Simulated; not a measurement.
SrFeO3 (cubic perovskite, space group No. 221) is relaxed with PBE (plane waves, PAW). What lattice parameters of the conventional cell result?

a = 3.843 Å.

Is it a metal or does it have a gap at this level?

No gap at this level.

Space group Pm-3m (cubic perovskite). The workflow started from a Materials Project entry (that database holds measured and hypothetical structures alike); the Crystallography Open Database copy checked does not list it. Whether it is the stable phase at ambient conditions was not checked. The cell was relaxed with PBE under the symmetry of its start; its stability against distortions is not shown here. The final state is ferromagnetic, chosen from 4 collinear starts compared on coarse meshes (ties went to the first, and starts can fall back to one state), not a proven ground state. No Hubbard U is applied. The compound may be a true metal, but semilocal functionals without U, or a wrong spin order, can also close a gap. Spin–orbit coupling is left out wherever it is not named.

Potentials: the later of the program's two PAW sets.
